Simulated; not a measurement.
```yaml
crystal:
  lattice:
    - [-1.8040452513, 1.8040452513, 4.7244551383]
    - [1.8040452513, -1.8040452513, 4.7244551383]
    - [1.8040452513, 1.8040452513, -4.7244551383]
  atoms:
    - { symbol: Gd, position: [0.0, 0.0, 0.0], spin: 7.0 }
    - { symbol: Co, position: [0.75, 0.25, 0.5], spin: 1.5 }
    - { symbol: Co, position: [0.25, 0.75, 0.5], spin: 1.5 }
    - { symbol: B, position: [0.374, 0.374, 0.0] }
    - { symbol: B, position: [0.626, 0.626, 0.0] }
basis:
  ecutwfc: 420
  ecutrho_ratio: 4
kpoints:
  mp_grid: { grid: [8, 8, 8] }
hamiltonian:
  xc: pbe
scf:
  occupations: { method: gaussian, width: 0.05 }
output:
  forces: true
  stress: true
  eigenvalues: true
  populations: true
magnetization:
  spin_polarized: true
relax:
  f_tol: 0.03
  max_steps: 60
  cell: { stress_tol: 0.3 }
```

**Question.** What does this input ask for?

**Answer.** It asks for a full relaxation of cell and atoms of GdCo2B2 with PBE (scalar-relativistic), a cutoff of 420 eV (density cutoff 4 times that), a Γ-centred 8×8×8 mesh and Gaussian smearing of 0.05 eV, with collinear spin, starting moments 7.00, 1.50, 1.50, 0.00, 0.00 μB on the atoms in order. Stop at forces under 0.03 eV/Å and stress under 0.3 GPa, or after 60 steps. Forces, stress and eigenvalues are wanted, and also Löwdin populations.

**Question.** How large is the problem?

**Answer.** 58 valence electrons, 1161 plane waves at Γ (in the final cell), 16 symmetry operations and 59 irreducible k-points; it took 79 SCF iterations in all.

Launched as:
```sh
dft run input.yaml --threads 4 --pin off --max-ram 8192MiB --backend cpu --events-out ev --progress --plain --runs-dir out
```

**Question.** About how long does the run take on 4 threads of AMD EPYC 9R45 96-Core Processor (Zen 5), on a shared host, and how much memory does it need?

**Answer.** About 14 s, with a peak of 0.64 GiB.

The database's entry of this formula in the relaxed cell's space group, I4/mmm, has axes of 3.573 × 3.573 × 9.540 Å and 12.18 Å³/atom (1973), the relaxed one 3.555 × 3.555 × 9.575 Å and 12.10.
